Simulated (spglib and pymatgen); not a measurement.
# K$_{2}$Sn$_{2}$O$_{3}$: a form to analyse

Space group I2₁3 (No. 199); a = b = c = 8.357 Å, α = β = γ = 90.00°

```
atom  site  symmetry       x       y       z
----  ----  --------  ------  ------  ------
K       8a       .3.  0.2403  0.2403  0.2403
Sn      8a       .3.  0.0043  0.0043  0.0043
O      12b       2..  0.0180  0.5000  0.2500
```

### Question
List the spots of the zero-order Laue zone for the beam along [112].

### Answer
one of each Friedel pair, out to 0.68 1/Å (kinematic intensities, thin crystal, no double diffraction; above 0.5 % of the strongest):

```json
[
 {"hkl": "1 -1 0", "g (1/Å)": "0.169", "d (Å)": "5.909", "I (%)": "2.3"},
 {"hkl": "2 -2 0", "g (1/Å)": "0.338", "d (Å)": "2.955", "I (%)": "100"},
 {"hkl": "1 3 -2", "g (1/Å)": "0.448", "d (Å)": "2.233", "I (%)": "2.1"},
 {"hkl": "4 0 -2", "g (1/Å)": "0.535", "d (Å)": "1.869", "I (%)": "8.8"},
 {"hkl": "0 4 -2", "g (1/Å)": "0.535", "d (Å)": "1.869", "I (%)": "8.1"},
 {"hkl": "5 -1 -2", "g (1/Å)": "0.655", "d (Å)": "1.526", "I (%)": "1.4"},
 {"hkl": "4 -4 0", "g (1/Å)": "0.677", "d (Å)": "1.477", "I (%)": "49"}
]
```

The structure is the DFT-relaxed one (GGA, GGA+U or r2SCAN) of Materials Project entry mp-8624. Analysis: spglib and pymatgen, 0.01 Å.
